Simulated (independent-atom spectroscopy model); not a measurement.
**In₂AsPt₈: electron backscattering and penetration**

Material: In₂AsPt₈, density 17.187 g/cm³ (from a DFT-relaxed cell). Monte Carlo simulation with 6000 electron tracks, free-atom Dirac elastic cross sections and the Joy-Luo stopping power; no straggling, secondaries or channelling.

Beam tilt 45° from the normal.

| beam (keV) | backscatter coefficient | mean exit energy / beam energy | depth holding 99 % of tracks (nm) | median deposition depth (nm) | radius holding 90 % of exits (nm) |
| --- | --- | --- | --- | --- | --- |
| 3 | 0.51 | 0.75 | 36 | 8.7 | 18 |
| 5 | 0.53 | 0.77 | 71 | 18 | 36 |
| 25 | 0.56 | 0.80 | 790 | 210 | 430 |

Run: 0.56 s of CPU time on 1 thread of Intel(R) Xeon(R) Processor @ 2.60GHz (shared host), peak memory 0.87 GiB.
